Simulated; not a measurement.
InRu3N:
```
CELL_PARAMETERS angstrom
      4.03663     0.00000     0.00000
      0.00000     4.03663     0.00000
      0.00000     0.00000     4.03663
ATOMIC_POSITIONS crystal
  In 0.00000 0.00000 0.00000
  Ru 0.00000 0.50000 0.50000
  Ru 0.50000 0.00000 0.50000
  Ru 0.50000 0.50000 0.00000
  N  0.50000 0.50000 0.50000
```

Relaxed with PBEsol. Special points in fractions of this cell's reciprocal vectors: Γ (0.000, 0.000, 0.000); X (0.000, 0.500, 0.000); M (0.500, 0.500, 0.000); R (0.500, 0.500, 0.500).

Q: List the band energies nearest the Fermi level at these points for PBEsol with spin–orbit coupling in a plane-wave PAW code.

A: In eV from the Fermi level; about four levels below and three above (degenerate sets whole), none deeper than 8.9 eV; points with the same levels are listed once.

```json
[
 {"k": "Γ", "below": "-0.84 -0.84 -0.84 -0.84", "above": "0.96 0.96 1.11 1.11 1.11 1.11 1.11 1.11"},
 {"k": "X", "below": "-0.33 -0.33 -0.06 -0.06", "above": "0.06 0.06 1.06 1.06"},
 {"k": "M", "below": "-0.90 -0.90 -0.39 -0.39", "above": "0.33 0.33 0.59 0.59"},
 {"k": "R", "below": "-0.34 -0.34 -0.34 -0.34", "above": "0.77 0.77 0.88 0.88 0.88 0.88"}
]
```

Space group Pm-3m (anti-perovskite). The start of the workflow was typed in or built on a structure type; neither database checked (COD, Materials Project) lists it. Its standing as an ambient phase is unchecked. The cell was relaxed with PBEsol under the symmetry of its start; whether a distortion lowers the energy is not shown. The workflow began spin-polarised and lost its moments.

Potentials: the earlier of the program's two PAW sets. The files were generated under PBE; for other functionals the program regenerates the frozen cores, and for LDA and PBEsol the local potential too.
